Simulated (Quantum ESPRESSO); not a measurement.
Electric field gradients in TlIO3

```yaml
crystal:
  lattice:
    - [3.15079, 1.81911, 2.65543]
    - [-3.15079, 1.81911, 2.65543]
    - [0.00000, -3.63822, 2.65543]
  atoms:
    - { symbol: Tl, position: [0.00875, 0.00875, 0.00875] }
    - { symbol: I, position: [0.50186, 0.50186, 0.50186] }
    - { symbol: O, position: [0.90328, 0.46189, 0.46189] }
    - { symbol: O, position: [0.46189, 0.90328, 0.46189] }
    - { symbol: O, position: [0.46189, 0.46189, 0.90328] }
```
Geometry: a computed entry of the Materials Project; it was not checked against measured cells. It is TlIO3 in R3m; whether this form has been observed was not checked. Stability against distortions was not tested. Forces on the atoms reach 3.19 eV/Å at this level.

Computed: field gradients by a PBE PAW density (pw.x of a modified build of Quantum ESPRESSO, JTH datasets) with the all-electron reconstruction of Petrilli and co-workers, 22.5 Ha, k-mesh 5×5×5 through Γ.

```
site               site symmetry  Vzz (a.u.)   η_Q  ∣C_Q∣ (MHz)
-----------------  -------------  ----------  ----  -----------
Tl (atom 1)                   3m      -0.046  0.00            –
I (atom 2)                    3m      -5.714  0.00   935 (¹²⁷I)
O (atoms 3, 4, 5)              m       1.506  0.04   9.06 (¹⁷O)
```

Quadrupole moments taken as inputs (sizes, barn, from the tables of PySCF and pymatgen): ¹²⁷I 0.696, ¹⁷O 0.0256.

Principal values are ordered |Vxx| ≤ |Vyy| ≤ |Vzz|, η = (Vxx − Vyy)/Vzz, and C_Q = eQVzz/h is given by its size. Cores are frozen. Against all-electron runs on small test molecules, this scheme's |Vzz| missed by −2 to +6 % on O. Tl, I had no test against all-electron runs. Spin–orbit coupling is left out, a limit on Tl, I.
